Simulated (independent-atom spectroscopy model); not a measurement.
## Electron backscattering and penetration of GdReB₄

Material: GdReB₄, density 10.179 g/cm³ (from a DFT-relaxed cell). Monte Carlo simulation with 6000 electron tracks, free-atom Dirac elastic cross sections and the Joy-Luo stopping power; no straggling, secondaries or channelling.

Beam tilt 60° from the normal.

```
beam (keV)  backscatter coefficient  mean exit energy / beam energy  depth holding 99 % of tracks (nm)  median deposition depth (nm)  radius holding 90 % of exits (nm)
         3                     0.54                            0.76                                 50                            11                                 30
         5                     0.56                            0.77                                100                            24                                 60
         7                     0.57                            0.78                                170                            41                                 98
```

Run: 0.44 s of CPU time on 1 thread of Intel(R) Xeon(R) Processor @ 2.60GHz (shared host), peak memory 0.87 GiB.
